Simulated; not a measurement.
ScOs2 (space group P6_3/mmc)

```xyz
12
Lattice="5.1658 0.0000 0.0000 -2.5829 4.4737 0.0000 0.0000 0.0000 8.4487" Properties=species:S:1:pos:R:3 pbc="T T T"
Sc     0.0000     2.9825     3.6576
Sc     2.5829     1.4912     4.7911
Sc     2.5829     1.4912     7.8819
Sc     0.0000     2.9825     0.5668
Os     0.0000     1.5499     6.3365
Os     2.5829     2.9238     2.1122
Os     3.8236     0.7749     2.1122
Os    -1.2407     3.6988     6.3365
Os     1.2407     3.6988     6.3365
Os     1.3422     0.7749     2.1122
Os     0.0000     0.0000     0.0000
Os     0.0000     0.0000     4.2243
```

E(V) scan at fixed shape, V₀ the volume above. The atoms relax within the cell's symmetry.

Method: PBEsol (plane waves to 420 eV, PAW, scalar-relativistic). k mesh 9×9×5 (Γ-centred), Fermi-Dirac smearing 0.05 eV. Stress and pressure are positive under compression. ScOs2 is run without spin polarisation. ScOs2 was relaxed with its symmetry unable to fall. Spin-orbit coupling is left out, though Os is heavy. This structure of ScOs2 comes from the Materials Project and wasn't matched to a measured cell, so whether it has been observed is unchecked.

At one point of the scan the stress tensor (GPa) is:

```
   -3.0      0.0      0.0
    0.0     -3.0      0.0
    0.0      0.0     -2.9
```

### Question
Which point is it?
A. V/V₀ = 1.036
B. V/V₀ = 1.012
C. V/V₀ = 1.024
D. V/V₀ = 1.060

### Answer
B, V/V₀ = 1.012

(Under strain, the slope of the energy per volume gives the stress and its curvature an elastic modulus.)
